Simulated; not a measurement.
Space group P6₄22 (No. 181); a = b = 4.138 Å, c = 9.351 Å, α = β = 90.00°, γ = 120.00°

| atom | site | symmetry | x | y | z |
|---|---|---|---|---|---|
| In | 3c | 222 | 0.5000 | 0.0000 | 0.0000 |
| P | 3d | 222 | 0.5000 | 0.0000 | 0.5000 |

Task: What layers does a cut along (001) meet, and what is the surface unit cell?

Result: Surface mesh 4.138 Å × 4.138 Å, angle 120.0°, area 14.83 Å². The stacking repeats (up to a lateral shift) every 9.351 Å. Layers (atoms within 0.1 Å grouped), per mesh:

```json
[
 {"layer": "1", "height (Å)": "0.00", "atoms": "In", "gap to next (Å)": "1.56"},
 {"layer": "2", "height (Å)": "1.56", "atoms": "P", "gap to next (Å)": "1.56"},
 {"layer": "3", "height (Å)": "3.12", "atoms": "In", "gap to next (Å)": "1.56"},
 {"layer": "4", "height (Å)": "4.68", "atoms": "P", "gap to next (Å)": "1.56"},
 {"layer": "5", "height (Å)": "6.23", "atoms": "In", "gap to next (Å)": "1.56"},
 {"layer": "6", "height (Å)": "7.79", "atoms": "P", "gap to next (Å)": "1.56"}
]
```

Cell and atoms are relaxed ones (r2SCAN, not spin-polarised, no dispersion term). The cell is a decorated prototype, which may or may not be a known phase. Worked out with spglib and pymatgen to 0.01 Å.
